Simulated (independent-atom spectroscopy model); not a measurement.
## Simulated characterisation of LaInO₃

Density 7.11 g/cm³ (from a DFT-relaxed cell); formula mass 302 g/mol; mass fractions La 46.0 %, In 38.1 %, O 15.9 %.

**Electron mean free paths.** Calculated: TPP-2M for λ, Dirac partial waves of free atoms for elastic scattering, and the effective attenuation length L = λ(1 − 0.738 ω), ω being the single-scattering albedo. The TPP-2M gap parameter is set to 0, which shortens the paths if the solid is an insulator. Both formulas are extrapolated above 2 keV.

TPP-2M valence count per formula unit: 30; free-electron plasmon energy 24.2 eV.

```
energy (eV)  inelastic λ (nm)  elastic (nm)  transport (nm)  albedo  attenuation length (nm)
        100             0.477         0.258           0.715   0.400                    0.336
        191             0.602         0.362            1.14   0.345                    0.449
        300             0.771         0.451            1.56   0.330                    0.583
        500              1.07         0.584            2.43   0.306                    0.830
        700              1.36         0.698            3.42   0.284                     1.07
       1200              2.02         0.945            6.40   0.240                     1.67
       8000              9.38          3.05            88.8   0.096                     8.72
       8590              9.96          3.20            98.7   0.092                     9.28
```

**X-ray fluorescence.** Calculated with the Sherman equation for a thick sample under monochromatic light: primary fluorescence only, ideal detector. Only a fixed set of main lines is modelled (Kα, Kβ; from Sc Lℓ, Lη, Lα, Lβ1-4,6,15, Lγ1-3; from Gd Mα and Mβ, which are rough), and Siegbahn partners within 80 eV are merged at their weighted mean. Lines under 1 keV or 0.3 % are left out.

Conditions: 30 keV photons, incidence 60°, take-off 40° from the surface.

```csv
energy (keV),assignment,relative intensity,depth (μm)
3.286,"In Lα1,2",0.43,1.6
24.002,In Kα2,52.7,32
24.210,In Kα1,100.0,32
27.263,"In Kβ1,3",32.0,37
27.863,In Kβ2,6.0,38
```

The depth is the 1/e sampling depth of each line in this geometry.

**Photoelectron survey.** Simulated without chemical shifts from Dirac-Slater cross sections, dipole angular factors and TPP-2M paths; analyser transmission is flat. The TPP-2M gap parameter is set to 0, which shortens the paths if the solid is an insulator. Listed are full shells bound by more than 14 eV, with kinetic energy above 150 eV and area above 1 % of the strongest (a doublet is listed only if both partners pass the cuts on binding and kinetic energy, and then whole if its stronger partner passes 1 %); Auger lines and the 2s levels of N, O and F are left out, and shallow levels are bands in real solids.

Conditions: photon energy 1253.6 eV, 45° between source and analyser.

```tsv
binding energy (eV)	assignment	relative intensity
16.8	La 5p3/2	2.8
16.9	In 4d5/2	10.1
17.7	In 4d3/2	7.0
19.3	La 5p1/2	1.4
34.3	La 5s	1.4
73.5	In 4p	14.8
102.5	La 4d5/2	26.2
105.3	La 4d3/2	18.0
122.9	In 4s	4.1
196.0	La 4p3/2	15.8
205.8	La 4p1/2	7.4
274.7	La 4s	5.8
443.9	In 3d5/2	76.1
451.4	In 3d3/2	52.0
532.0	O 1s	40.5
665.3	In 3p3/2	32.8
703.2	In 3p1/2	15.1
827.2	In 3s	8.5
836.0	La 3d5/2	100.0
853.0	La 3d3/2	67.4
```
